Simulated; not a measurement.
Here is the system:

GaIr3N:
```xyz
5
Lattice="4.0465 0.0000 0.0000 0.0000 4.0465 0.0000 0.0000 0.0000 4.0465" Properties=species:S:1:pos:R:3 pbc="T T T"
Ga     0.0000     0.0000     0.0000
Ir     0.0000     2.0232     2.0232
Ir     2.0232     0.0000     2.0232
Ir     2.0232     2.0232     0.0000
N      2.0232     2.0232     2.0232
```

This is the PBEsol-relaxed structure.

Task: All from PBEsol (plane waves, PAW), unless another level is named. Predict the electronic character.

Result: metallic (no gap).

Task: And the density of states at the Fermi level?

Result: 0.94 states/eV per atom (mean over ±0.08 eV).

Task: And the formation energy from the elements (no fitted shifts)?

Result: 0.54 eV/atom.

Task: What about the gap with spin–orbit coupling?

Result: none (metallic).

Space group Pm-3m (anti-perovskite). The start of the workflow was typed in or built on a structure type; neither database checked (COD, Materials Project) lists it. Whether it is the stable phase at ambient conditions was not checked. Symmetry was held in the PBEsol relaxation. At this level the phase is dynamically unstable (imaginary phonons). The workflow began spin-polarised and lost its moments. The volume moved by 17 % from the start of the relaxation. Its formation energy is positive at this level, so the cell may be metastable or incomplete. The references are the lowest solids computed at this level, not always the standard phases (solids in place of the gases). Spin–orbit coupling is left out wherever it is not named.

Potentials: the later of the program's two PAW sets.
